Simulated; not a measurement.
Data:

LaOF:
```cif
data_F2La2O2
_chemical_formula_sum 'La2 O2 F2'
_space_group_name_H-M_alt 'P 1'
_space_group_IT_number 1
_cell_length_a 4.04006
_cell_length_b 4.04006
_cell_length_c 5.77792
_cell_angle_alpha 90.000
_cell_angle_beta 90.000
_cell_angle_gamma 90.000
loop_
_space_group_symop_operation_xyz
  'x, y, z'
loop_
_atom_site_label
_atom_site_type_symbol
_atom_site_fract_x
_atom_site_fract_y
_atom_site_fract_z
_atom_site_occupancy
La1 La 0.50000 0.00000 0.71610 1
La2 La 0.00000 0.50000 0.28390 1
O1 O 0.00000 0.00000 0.50000 1
O2 O 0.50000 0.50000 0.50000 1
F1 F 0.50000 0.50000 0.00000 1
F2 F 0.00000 0.00000 0.00000 1
```

This is the PBEsol-relaxed structure.

Task: All from DFT-PBEsol with PAW potentials, unless another level is named. Estimate the smallest direct gap on the standard path.

Result: 4.69 eV.

Task: Next, the band gap?

Result: 4.61 eV (indirect).

Task: Predict the conduction-band minimum.

Result: on the A–Z line, 19 % of the way from A (4 equivalent valleys).

Space group P4/nmm. The workflow started from a Materials Project entry (that database holds measured and hypothetical structures alike); the Crystallography Open Database copy checked does not list it. COD files the formula under space group No. 166, so this cell is another polymorph or a model. Whether it is the stable phase at ambient conditions was not checked. The PBEsol relaxation kept the symmetry of its start; whether a distortion lowers the energy is not shown. Scalar-relativistic: spin–orbit coupling is off unless named, which matters more the heavier the elements.

Potentials: the later of the program's two PAW sets.
